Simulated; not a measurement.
The calculation used DFT PBE, scalar-relativistic, plane waves, PAW. Settings: cutoff 420 eV, Γ-centred meshes spaced at most about 0.3 Å⁻¹, and about 0.25 Å⁻¹ or finer for metals (2π included), Gaussian smearing. Collinear spin in cells that started with moments and kept them past the coarse steps, no spin elsewhere.

All energies are static (0 K, no zero-point motion).

Two relaxed structures of WBr6:

A. (site moments W 1.2 μB)

```
CELL_PARAMETERS angstrom
7.34910 0.00000 0.00000
0.00000 7.34910 0.00000
0.00000 0.00000 8.49769
ATOMIC_POSITIONS crystal
W 0.50000 0.50000 0.00000
Br 0.21484 0.67064 0.00000
Br 0.78516 0.32936 0.00000
Br 0.32936 0.21484 0.00000
Br 0.67064 0.78516 0.00000
Br 0.00000 0.00000 0.63618
Br 0.00000 0.00000 0.36382
```

B. (site moments W 4.1 μB)

```
CELL_PARAMETERS angstrom
5.84593 0.00000 0.00000
-2.92297 5.06273 0.00000
0.00000 0.00000 8.15672
ATOMIC_POSITIONS crystal
W 0.00000 0.00000 0.50000
Br 0.33333 0.66667 0.68548
Br 0.33333 0.66667 0.31452
Br 0.66667 0.33333 0.31452
Br 0.66667 0.33333 0.68548
Br 0.33333 0.66667 0.00000
Br 0.66667 0.33333 0.00000
```

Question: Which would you expect to be lower, and how large is the difference?

Answer: A is lower, by 1.02 eV/atom. A has space group P4/m (No. 83), 65.6 Å³/atom and no gap on its mesh; B has space group P6/mmm (No. 191), 34.5 Å³/atom and no gap. Counting Br atoms around W (those within 1.25 times the shortest such distance or 1.15 times the sum of covalent radii, 1.27 where that leaves under three; the shortest distance is added where it exceeds 1.18 times the sum of covalent radii), A has W 4 and B has W 12 from 3.7 Å. A holds Br–Br pairs (shortest 2.31 Å); B holds Br–Br units of three or more atoms (shortest 2.57 Å). Both come from invented guesses. A third cell relaxed alike, in R-3 (a Materials Project cell), lies 0.46 eV/atom below the lower of the two.

No dispersion correction is applied, so the spacing and binding between layers, chains or molecules are poorly described (P4/m), and this can change margins and order among such cells. These runs have no spin–orbit coupling, which can matter for W. The magnetic state reached may not be the lowest. Cells relaxed within their symmetry can be saddle points. Some candidate types were left out of the draw beforehand, so a known form may be missing.

Timing: 3 of the runs behind this (PBE cell relaxation; inputs of 7 atoms) took 25 s to 6.7 min of wall time each, on one thread of Intel Xeon 6975P-C (Granite Rapids). Launch command: `dft run input.yaml --threads 1 --pin off --max-ram 2560MiB --backend cpu --events-out ev --progress --plain --runs-dir out`. The hosts were shared with other jobs. The program was a development build.
